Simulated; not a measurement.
Values for one crystal, relaxed and computed with plane-wave PAW r²SCAN; other levels are named.

Volume per atom: 15.00 Å³
Electronic character: metallic (no gap)
Bulk modulus (Birch–Murnaghan fit): 222 GPa
Mechanical stability: stable (all eigenvalues of C positive)
Young's modulus: 140 GPa
Elastic constants (relaxed ions, GPa): C11 = 346, C12 = 158, C44 = 32.2
Gap with spin–orbit coupling: none (metallic)

Problem. Which of these materials gives this?
(A) MoS, CsCl type
(B) HfC, CsCl type
(C) ScMo3C, anti-perovskite
(D) PtC, rock salt

Solution. C, ScMo3C, anti-perovskite

Space group Pm-3m (anti-perovskite). The start of the workflow was typed in or built on a structure type; neither database checked (COD, Materials Project) lists it. Whether it is the stable phase at ambient conditions was not checked. The r²SCAN relaxation kept the symmetry of its start; its stability against distortions is not shown here. No spin polarisation was allowed. As this level gives no gap, shear constants depend on the k-mesh and smearing (Fermi–Dirac, 0.1 eV here). Spin–orbit coupling is left out wherever it is not named.

Potentials: the earlier of the program's two PAW sets. The files were generated under PBE; for other functionals the program regenerates the frozen cores, and for LDA and PBEsol the local potential too.
